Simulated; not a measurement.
The relaxed structure here is a generated cell of BN: the first start was made by placing the elements on the sites of a structure type, and the end was not matched to a known phase here, so it may be hypothetical. Known forms of BN include space group No. 186, 194, 216.

The end point of a relaxation of BN. These are PBE (plane waves to 420 eV, PAW, scalar-relativistic) values and carry that method's errors.

```xyz
4
Lattice="2.4937 0.0000 0.0000 0.0000 2.4937 0.0000 0.0000 0.0000 4.3164" Properties=species:S:1:pos:R:3 pbc="T T T"
B      0.0000     1.2468     0.0000
B      1.2468     0.0000     2.1582
N      0.0000     0.0000     1.0791
N      0.0000     0.0000     3.2373
```

Q: Find the space group and the Wyckoff positions (tolerance 0.01 Å).

A: Space group P4₂/mmc (No. 131); a = b = 2.4937 Å, c = 4.3164 Å, α = β = γ = 90.00°

```json
[
 {"atom": "B", "site": "2c", "symmetry": "mmm.", "x": "0.0000", "y": "0.5000", "z": "0.0000"},
 {"atom": "N", "site": "2e", "symmetry": "-4m2", "x": "0.0000", "y": "0.0000", "z": "0.2500"}
]
```

Q: Give the shortest distances between elements (the closest pairs, up to four, under 3.6 Å).

A: B–N 1.65 Å; N–N 2.16 Å; B–B 2.49 Å.

- Volume per atom: 6.71 Å³
- Band gap: zero (metallic)
- Density of states at the Fermi level: about 0.30 states/eV/atom (0.05 eV Fermi–Dirac broadening, 18×18×11 k-mesh)

No spin polarisation in the result.

The run could not lose the symmetry of its start: the end is stationary, and may be a saddle point rather than a minimum.

All atoms sit on sites fixed by symmetry, so only the cell could relax.
